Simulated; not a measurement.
LiPS3:
```
LiPS3
1.0
    5.61695     3.53165     0.00000
   -5.61695     3.53165     0.00000
   -3.87721     0.00000     5.35536
Li P S
2 2 6
Direct
  0.24240   0.24240   0.00000
  0.75760   0.75760   0.00000
  0.15187   0.84813   0.57700
  0.84813   0.15187   0.42300
  0.77947   0.77947   0.50000
  0.22053   0.22053   0.50000
  0.19419   0.80581   0.32274
  0.80581   0.19419   0.67726
  0.31988   0.68012   0.93444
  0.68012   0.31988   0.06556
```

Relaxed with r²SCAN.

Give charges and volumes of the independent atoms from Bader basins, plane-wave PAW r²SCAN.



```json
[
 {"atom": "Li1", "Bader charge (e)": "+0.91", "Bader volume (Å³)": "4.1"},
 {"atom": "P3", "Bader charge (e)": "+1.64", "Bader volume (Å³)": "10.2"},
 {"atom": "S5", "Bader charge (e)": "-0.59", "Bader volume (Å³)": "27.2"},
 {"atom": "S7", "Bader charge (e)": "-0.94", "Bader volume (Å³)": "32.0"},
 {"atom": "S9", "Bader charge (e)": "-1.01", "Bader volume (Å³)": "32.7"}
]
```

Space group C2/m. The workflow started from an entry of the Crystallography Open Database (COD). Whether it is the stable phase at ambient conditions was not checked. Symmetry was held in the r²SCAN relaxation; its stability against distortions is not shown here.

Potentials: the later of the program's two PAW sets.
